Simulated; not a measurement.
A starting guess for Lu:

```yaml
crystal:
  lattice:
    - [3.51000, 0.00000, 0.00000]
    - [-1.75500, 3.03975, 0.00000]
    - [0.00000, 0.00000, 5.56335]
  atoms:
    - { symbol: Lu, position: [0.33333, 0.66667, 0.75000] }
    - { symbol: Lu, position: [0.66667, 0.33333, 0.25000] }
```

Task: What pressure does r²SCAN+D4 (plane waves, PAW) find here?

Result: -1.3 GPa.

Task: Cell and atoms are relaxed under the start's symmetry. What changes?

Result: The volume shrinks by 3.0 % and the energy changes by -5 meV/atom; space group P6_3/mmc. Structure at the end of this first relaxation, on a coarse k-mesh:
```yaml
crystal:
  lattice:
    - [3.49397, 0.00000, 0.00000]
    - [-1.74698, 3.02586, 0.00000]
    - [0.00000, 0.00000, 5.44370]
  atoms:
    - { symbol: Lu, position: [0.33333, 0.66667, 0.75000] }
    - { symbol: Lu, position: [0.66667, 0.33333, 0.25000] }
```

Symmetry was held in the r²SCAN+D4 relaxation. The pairwise dispersion correction was not fitted to metals. Scalar-relativistic: spin–orbit coupling is off unless named, which matters more the heavier the elements.

Potentials: the earlier of the program's two PAW sets. The files were generated under PBE; for other functionals the program regenerates the frozen cores, and for LDA and PBEsol the local potential too.
